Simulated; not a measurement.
ZrRh3:
```
ZrRh3
1.0
   -1.96741     1.96741     3.88027
    1.96741    -1.96741     3.88027
    1.96741     1.96741    -3.88027
Rh Zr
3 1
Cartesian
  0.00000   0.00000   3.88027
  0.00000   1.96741   1.94013
  1.96741   0.00000   1.94013
  0.00000   0.00000   0.00000
```

Relaxed with PBEsol. Special points in fractions of this cell's reciprocal vectors: Γ (0.000, 0.000, 0.000); X (0.000, 0.000, 0.500); P (0.250, 0.250, 0.250); N (0.000, 0.500, 0.000); M (0.500, 0.500, -0.500); S (0.314, 0.686, -0.314); S0 (-0.314, 0.314, 0.314); R (-0.129, 0.129, 0.500); G (0.500, 0.500, -0.129).

**Question.** List the band energies nearest the Fermi level at these points for PBEsol (plane waves, PAW).

**Answer.** In eV from the Fermi level; about four levels below and three above (degenerate sets whole), none deeper than 8.9 eV; points with the same levels are listed once.

```csv
k,below,above
Γ,-1.67 -1.67 -1.08 -0.77 -0.26,1.03 2.74 2.91
X,-1.51 -1.34 -0.91 -0.48,0.15 1.23 1.57
P,-0.90 -0.90 -0.58 -0.56 -0.01,2.51 2.51 2.93 2.93
N,-1.81 -1.21 -1.00 -0.95,0.21 0.45 0.93
M,-0.71 -0.24 -0.24 -0.08,0.32 1.03 3.51
S,-1.04 -0.97 -0.50 -0.28,0.37 0.88 2.06
R,-0.79 -0.36 -0.32 -0.24,0.58 0.72 2.96
```

Space group I4/mmm. A made-up cell: these elements were put on the sites of a structure type; neither database checked (COD, Materials Project) lists it. COD files the formula under space group No. 221, so this cell is another polymorph or a model. Whether it is the stable phase at ambient conditions was not checked. The PBEsol relaxation kept the symmetry of its start; of distortions, only those at the zone centre were tested. The run is not spin-polarised. Spin–orbit coupling is left out wherever it is not named.

Potentials: the earlier of the program's two PAW sets. The files were generated under PBE; for other functionals the program regenerates the frozen cores, and for LDA and PBEsol the local potential too.
